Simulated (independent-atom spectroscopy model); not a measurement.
**Ce₃SiCuSe₇: ion backscattering**

Material: Ce₃SiCuSe₇, density 5.878 g/cm³ (from a DFT-relaxed cell). Simulated ion backscattering from a thin film (Rutherford cross sections with L'Ecuyer screening, mean atomic weights, no energy loss or resonances); ideal resolution, and atoms about as light as the ion give no peak.

Input settings:

```yaml
task: "rbs"
elements: ["Ce", "Si", "Cu", "Se"]
counts: [3, 1, 1, 7]
density: 5.878   # g/cm^3
ion: "He"
ion_energy: 2.3   # MeV
scattering_angle: 150   # deg
```

Conditions: 2.3 MeV ⁴He ions, scattering angle 150°.

```
energy (keV)  assignment  relative intensity  kinematic factor  cross section (b/sr)
        1346          Si                 1.9            0.5852                 0.213
        1818          Cu                 8.3            0.7903                 0.936
        1903          Se                80.3            0.8275                  1.29
        2067          Ce               100.0            0.8988                  3.74
```

Task: How do the shares of the listed intensity compare with the atomic fractions?

Result: Ce: 52.5 % of the intensity, 25.0 % of the atoms; Se: 42.2 % of the intensity, 58.3 % of the atoms; Cu: 4.4 % of the intensity, 8.3 % of the atoms; Si: 1.0 % of the intensity, 8.3 % of the atoms. The Rutherford cross section grows roughly as Z².
